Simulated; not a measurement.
AlInSb$_{2}$: generalised stacking fault

Method: DFT r2SCAN, scalar-relativistic, plane waves, PAW. The runs took a 500 eV cutoff, a Γ-centred 6×6×2 mesh and Gaussian smearing (0.05 eV). Spin–orbit coupling is left out, which matters for the heavy elements here. No spin polarisation. Energies are free energies at this smearing, counted from the undisturbed cell; pressure is positive in compression.

The starting cell (as given, not relaxed at this level; it stands at -0.1 GPa, and it needn't be the usual structure):

```xyz
8
Lattice="-4.5062 0.0000 0.0000 0.0000 -4.5062 0.0000 0.0000 0.0000 12.6976" Properties=species:S:1:pos:R:3 pbc="T T T"
Al    0.0000    0.0000    7.0897
Al    0.0000    0.0000    0.7409
In   -2.2531   -2.2531   10.2641
In   -2.2531   -2.2531    3.9153
Sb    0.0000   -2.2531    8.5713
Sb    0.0000   -2.2531    2.2225
Sb   -2.2531    0.0000   11.9570
Sb   -2.2531    0.0000    5.6081
```

The cut lies on the cell's a–b face, a (0 0 1) plane (indices in the standard cell, whose axes needn't be the Cartesian ones shown) of area 20.31 Å², between layers 1.48 Å apart. Vector c is tilted by f times 1·a + 0·b (length 4.506 Å) with the atoms' Cartesian places fixed: one unrelaxed fault a cell.

| f | γ (mJ/m²) | shear traction, the slope of γ along the slip (GPa) | gap on the mesh (eV) |
| --- | --- | --- | --- |
| 0.0000 | 0 | 0.0 | 0.94 |
| 0.1000 | ? | ? | 0.94 |
| 0.2000 | 2669 | 71.2 | 0.94 |
| 0.3000 | 7207 | 128.8 | 0.90 |
| 0.4000 | 13394 | 126.9 | 0.86 |

By symmetry 0.6000 repeats 0.4000, 0.8000 repeats 0.2000, 0.7000 repeats 0.3000, 0.9000 repeats 0.1000 in energy, with the opposite slope along the path.

Task: Give the withheld values.

Result: γ (mJ/m²) at f = 0.1000: 557; shear traction, the slope of γ along the slip (GPa) at f = 0.1000: 26.5.

Timing: 5 of the runs behind this (r2SCAN single point; inputs of 8 atoms) needed 15 to 21 s of wall time each (median 19 s), on 2 threads of Intel Xeon 6975P-C (Granite Rapids). Launch command: `dft run input.yaml --threads 2 --pin off --max-ram 5120MiB --backend cpu --events-out ev --progress --plain --runs-dir out`. The hosts were shared with other jobs. The program was a development build.
